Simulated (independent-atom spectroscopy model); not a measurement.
Microprobe k-ratios of EuCu₂Sn₂

Material: EuCu₂Sn₂, density 7.941 g/cm³ (from a DFT-relaxed cell). k-ratios are calculated against notional pure-element standards by Monte Carlo with 8000 tracks; absorption is included, secondary fluorescence is not, and H to Be give no line.

Input settings:

```yaml
task: "epma"
elements: ["Eu", "Cu", "Sn"]
counts: [1, 2, 2]
density: 7.941   # g/cm^3
beam_energy: 15.0   # keV
take_off_angle: 52.5   # deg
```

Beam 15 keV at normal incidence, take-off angle 52.5°.

```tsv
line	mass share (%)	k-ratio	k / mass fraction	escaping fraction	mean depth (nm)
Eu Lα	29.4	0.270	0.92	0.94	170
Cu Kα	24.6	0.271	1.10	0.97	140
Sn Lα	46.0	0.436	0.95	0.89	200
```

Run: 0.58 s of CPU time on 1 thread of Intel(R) Xeon(R) Processor @ 2.60GHz (shared host), peak memory 0.87 GiB. The time includes the standards where they had not yet been cached.
